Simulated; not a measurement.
Be₁₂Mo in space group I4/mmm (No. 139; Mo on 2a, Be on 8f, Be on 8i, Be on 8j), the unnamed program at the PBEsol level (PAW), all energies at zero smearing, with the estimated change up to a 700 eV cutoff added, with one set of potentials and settings (totals compare only within such a set). Cell of 13 atoms (1 Mo, 12 Be): -5983.284 eV.

```tsv
element	reference phase	E (eV/atom)
Mo	Im-3m, 1 atoms in the cell	-4897.5018
Be	P6_3/mmc, 2 atoms in the cell	-90.3485
```

Formation energy per atom, worked out: (-5983.284 − 1×(-4897.5018) − 12×(-90.3485))/13 = -0.123 eV/atom (-12 kJ per mol of atoms), at 0 K, without zero-point energy or fitted corrections.

The start of the workflow was typed in or built on a structure type; neither database checked (COD, Materials Project) lists it. Whether it is the stable phase at ambient conditions was not checked. The PBEsol relaxation kept the symmetry of its start; whether a distortion lowers the energy is not shown. No spin polarisation was allowed. The references are the lowest solids computed at this level, not always the standard phases.

Potentials: the earlier of the program's two PAW sets. The files were generated under PBE; for other functionals the program regenerates the frozen cores, and for LDA and PBEsol the local potential too.
